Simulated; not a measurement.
GdInCu4:
```
CELL_PARAMETERS angstrom
      0.00000     3.60286     3.60286
      3.60286     0.00000     3.60286
      3.60286     3.60286     0.00000
ATOMIC_POSITIONS crystal
  Gd 0.00000 0.00000 0.00000
  In 0.25000 0.25000 0.25000
  Cu 0.62447 0.62447 0.12659
  Cu 0.62447 0.12659 0.62447
  Cu 0.12659 0.62447 0.62447
  Cu 0.62447 0.62447 0.62447
```
The run started spin-polarised and ended ferromagnetic, with a final moment of -7.02 μB per cell (↓ is the majority spin).

Relaxed with r²SCAN. Special points in fractions of this cell's reciprocal vectors: Γ (0.000, 0.000, 0.000); X (0.500, 0.000, 0.500); U (0.625, 0.250, 0.625); K (0.375, 0.375, 0.750); L (0.500, 0.500, 0.500); W (0.500, 0.250, 0.750).

Q: List the band energies nearest the Fermi level at these points for the unnamed program at the r²SCAN level (PAW).

A: In eV from the Fermi level; about four levels below and three above (degenerate sets whole), none deeper than 8.9 eV; points with the same levels are listed once.

```
k                                  below                above
---  -----------------------------------  -------------------
Γ ↑              -1.40 -1.40 -1.40 -0.98       0.46 0.46 1.11
X ↑              -2.37 -0.70 -0.70 -0.01       1.67 1.73 1.73
U ↑              -2.42 -2.30 -1.29 -0.70       1.54 1.55 1.69
L ↑              -1.91 -1.12 -0.80 -0.80       1.18 1.18 1.38
W ↑              -2.44 -2.40 -2.29 -1.89       0.07 1.24 1.70
Γ ↓  -1.57 -1.57 -1.57 -0.76 -0.04 -0.04  1.36 2.83 2.83 2.83
X ↓              -2.39 -0.77 -0.77 -0.29       1.70 2.01 2.01
U ↓              -2.40 -2.28 -1.39 -0.78       1.23 1.43 1.99
L ↓              -1.90 -0.93 -0.93 -0.93       1.04 1.18 1.18
W ↓              -2.38 -2.27 -1.91 -0.11       1.12 1.37 1.85
```

Space group F-43m. The first step of the workflow began from a Materials Project structure, measured or hypothetical; the Crystallography Open Database copy checked does not list it. With Gd and In taken as one species the cell has the higher symmetry Fd-3m, as expected of an ordered variant of the cubic Laves phase. Its standing as an ambient phase is unchecked. Symmetry was held in the r²SCAN relaxation; its stability against distortions is not shown here. The final state is ferromagnetic, chosen from 2 collinear starts compared on coarse meshes (ties went to the first, and starts can fall back to one state), not a proven ground state. With one Gd atom per cell, antiferromagnetic order between Gd atoms could not form and was not tried. No Hubbard U is applied. Spin–orbit coupling is left out wherever it is not named.

Potentials: the later of the program's two PAW sets.
